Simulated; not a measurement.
Input and command of a calculation (plane waves; scalar-relativistic PAW potentials unless the input names others):

```yaml
crystal:
  lattice:
    - [0.0, 4.4823668662, 4.4823668662]
    - [4.4823668662, 0.0, 4.4823668662]
    - [4.4823668662, 4.4823668662, 0.0]
  atoms:
    - { symbol: Cs, position: [0.25, 0.25, 0.25], spin: 2.0 }
    - { symbol: Rb, position: [0.75, 0.75, 0.75] }
    - { symbol: Mn, position: [0.0, 0.0, 0.0], spin: 2.65 }
    - { symbol: F, position: [0.2044289251, 0.7955710749, 0.2044289251] }
    - { symbol: F, position: [0.2044289251, 0.2044289251, 0.7955710749] }
    - { symbol: F, position: [0.7955710749, 0.2044289251, 0.2044289251] }
    - { symbol: F, position: [0.7955710749, 0.2044289251, 0.7955710749] }
    - { symbol: F, position: [0.7955710749, 0.7955710749, 0.2044289251] }
    - { symbol: F, position: [0.2044289251, 0.7955710749, 0.7955710749] }
basis:
  ecutwfc: 420
kpoints:
  mp_grid: { grid: [6, 6, 6] }
hamiltonian:
  xc: pbe
scf:
  occupations: { method: gaussian, width: 0.02 }
  max_iter: 75
output:
  forces: true
  eigenvalues: true
  stress: true
```

```bash
dft run input.yaml --threads 1 --pin off --max-ram 2560MiB --backend cpu --events-out ev --progress --plain --runs-dir out
```

Question: What is wrong with this input?

Answer: The program refuses it, because of a moment without spin polarisation (magnetization: {"spin_polarized": true} → not typed; crystal.atoms[0].spin: not typed → 2.0). With the sound run's settings it is accepted.

Abridged log:
```
Error: inconsistent input (magnetization.spin_polarized): false but per-atom `spin:`, `per_species`, `initial_magnetization`, `magnetic_field`, or `spin_locking` is set
```